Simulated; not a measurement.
CsCl (rock salt), relaxed and computed with several functionals (plane waves, PAW).

| functional | a (Å) | gap (eV) | B₀ by P(V) fit (GPa) |
|---|---|---|---|
| r²SCAN | 7.006 | 5.48 | 14.3 |
| LDA | 6.737 | 4.73 | 19.4 |
| HSE06 | 7.040 | 6.13 | 12.9 |
| PBEsol | 6.898 | 4.89 | 14.7 |

Not the usual ambient phase: CsCl, rock salt. All cells were relaxed under the symmetry of their starts (and spin orders); stability against distortions was not tested throughout. Spin–orbit coupling is left out wherever it is not named.

Potentials: the earlier of the program's two PAW sets. The files were generated under PBE; for other functionals the program regenerates the frozen cores, and for LDA and PBEsol the local potential too.

The program is a plane-wave DFT code.
